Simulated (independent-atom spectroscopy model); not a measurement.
**Angle-resolved photoemission from 2.4 nm Zr on InP**

Calculated: angle-resolved photoelectron peak ratio of a uniform film on a substrate, with effective attenuation lengths from TPP-2M inelastic mean free paths (nominal band gaps) corrected for elastic scattering by the single-scattering albedo, Dirac-Hartree-Slater cross sections, magic-angle geometry in the dipole approximation. Angles are from the surface normal. Film Zr (6.26 g/cm³) on InP (4.81 g/cm³), photon energy 1486.7 eV, peaks Zr 3p3/2 (film) and In 3d5/2 (substrate).

Attenuation lengths: 1.99 nm for the film peak in the film, 1.82 nm for the substrate peak in the film and 1.98 nm in the substrate.

The ratio is R = R∞·[1 − exp(−d/(L_f cos θ))]/exp(−d/(L_s cos θ)), with L_f and L_s the first two lengths and R∞ = 0.8216 the ratio of the bulk signals, which holds the third.

```tsv
emission angle (°)	film/substrate ratio
0	2.15
10	2.21
20	2.42
30	2.83
40	3.64
45	4.34
50	5.41
55	7.18
```
